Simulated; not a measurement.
# Formation energy of AcP, relaxed from a wurtzite start to space group P6_3/mmc (read at 0.02 Å)

Method: PBEsol, scalar-relativistic; no spin polarisation; PAW, 600 eV, 8×8×6 k-mesh, Gaussian smearing of 0.05 eV. The datasets are the program's generated set soft_2.

The structure was built from a prototype; whether the compound forms in it isn't claimed.

Symmetry: P6_3/mmc, No. 194, hexagonal system. Conventional cell: a = 5.207 Å, b = 5.207 Å, c = 6.200 Å, α = 90.00°, β = 90.00°, γ = 120.00°. Ac (site symmetry -6m2) has 5 P at 3.01 to 3.10 Å as nearest neighbours. P (site symmetry -6m2) is surrounded by 5 Ac at 3.01 to 3.10 Å. (Neighbours are counted to 15 % beyond the shortest distance.)

The elements were computed in their standard states with the same datasets, cutoff and functional (metals past bismuth relaxed, though not below 94.5 % of their measured volumes, the rest of the way estimated from pressure and bulk modulus). Absolute energies hang on the potentials; compare differences alone.

Energy of the relaxed cell (4 atoms, smearing extrapolated to zero): -33201.666 eV. Elements, in eV/atom: Ac -15858.377, P -740.037.

**Question.** What is the formation energy?

**Answer.** [-33201.666 − (2 × -15858.377 + 2 × -740.037)] / 4 = -1.21 eV/atom, or -117 kJ per mole of atoms.

The value is for 0 K, without zero-point energy. A negative value shows stability against the elements alone, not against other compounds or structures.

Formal charges Ac³⁺, P³⁻ balance and leave closed shells on every ion, so a band insulator is expected, and the gap is 0.30 eV.

Spin–orbit coupling, which matters for such heavy elements, is left out.

The PBEsol single point behind this (4 atoms in its input) took 1.8 min (wall time) on 4 threads (processor not recorded). The program was a development build.
